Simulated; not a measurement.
**From formation energies to a reaction energy: BiSb2Se**

Method: DFT PBE, scalar-relativistic, plane waves, PAW. Settings: cutoff 420 eV, Γ-centred meshes spaced at most about 0.3 Å⁻¹, and about 0.25 Å⁻¹ or finer for metals (2π included), Gaussian smearing. No spin polarisation.

The zero of energy is the elements' standard structures at the same level; no fitted shifts are applied.

All energies are static (0 K, no zero-point motion). Weakly bound directions are ill-defined at this level, which has no dispersion term (Bi2Se3 R-3m). These runs have no spin–orbit coupling, which can matter for Bi and Sb. In BiSb2Se P6/mmm an odd number of electrons in the primitive cell allows no gap without spin; a larger cell or a magnetic state could open one. The reference form of Se is held partly by dispersion forces, which this level lacks.

A trial structure of BiSb2Se (reached from: random cell; relaxed: space group P6/mmm (No. 191), a = 3.333 Å, c = 12.035 Å) has a formation energy of 0.201 eV/atom. At its composition the lowest mixture among the elements and 11 reference phases computed alike (others may be missing) consists of these:

```tsv
phase	source	ΔE_f (eV/atom)
Sb (solid)	element	-0.002
BiSb (R3m)	Materials Project	-0.008
Bi2Se3 (R-3m)	Materials Project	-0.392
```

The lowest database cell of Sb (-0.002) lies slightly below the reference, hence the non-zero entry.

Question: Write the balanced decomposition and find its energy per atom, per formula unit and per mole of formula units.

Answer: Balancing Bi, Sb and Se gives 3 BiSb2Se → 5 Sb + BiSb + Bi2Se3. The left side holds 12 atoms, and the products take 5/12 (Sb), 2/12 (BiSb) and 5/12 (Bi2Se3) of them. The mixture therefore lies at 5/12 × (-0.002) + 2/12 × (-0.008) + 5/12 × (-0.392) = -0.166 eV/atom. The reaction energy is -0.166 − (0.201) = -0.367 eV/atom. Times 4 atoms that is -1.468 eV per BiSb2Se, and times 96.485 it is -142 kJ per mole of BiSb2Se. Decomposition is downhill, so the trial structure is unstable against this mixture.
